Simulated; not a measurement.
hypothetical Te (diamond)

```xyz
2
Lattice="0.0000 3.5926 3.5926 3.5926 0.0000 3.5926 3.5926 3.5926 0.0000" Properties=species:S:1:pos:R:3 pbc="T T T"
Te     1.7963     1.7963     1.7963
Te     0.0000     0.0000     0.0000
```

These are PBE (plane waves to 420 eV, PAW, scalar-relativistic) values and carry that method's errors. DFPT wavenumbers on a 12×12×12 k mesh, in cm⁻¹ and rounded to 5; i marks imaginary ones, q is in fractions of the reciprocal vectors of the cell shown, and the three acoustic modes at Γ are left out. Spin-orbit coupling is left out, though Te is heavy. Te was placed on the diamond prototype; in this space group it isn't among the measured cells at hand, so it is a hypothetical phase, unless it forms under other conditions. Te was relaxed with its symmetry unable to fall.

Problem. Does any mode at Γ, L = (0.5, 0.0, 0.0), X = (0.5, 0.5, 0.0) come out imaginary?

Solution. Unstable at this level: the lowest mode is 145i cm⁻¹ at Γ.

Problem. List the wavenumbers at Γ, L = (0.5, 0.0, 0.0), X = (0.5, 0.5, 0.0), with degeneracies.

Solution. 
```tsv
q	wavenumbers (cm⁻¹)
Γ	145i (×3)
L = (0.5, 0.0, 0.0)	120i (×2), 20i (×2), 50, 65
X = (0.5, 0.5, 0.0)	75i (×2), 25i (×2), 65 (×2)
```
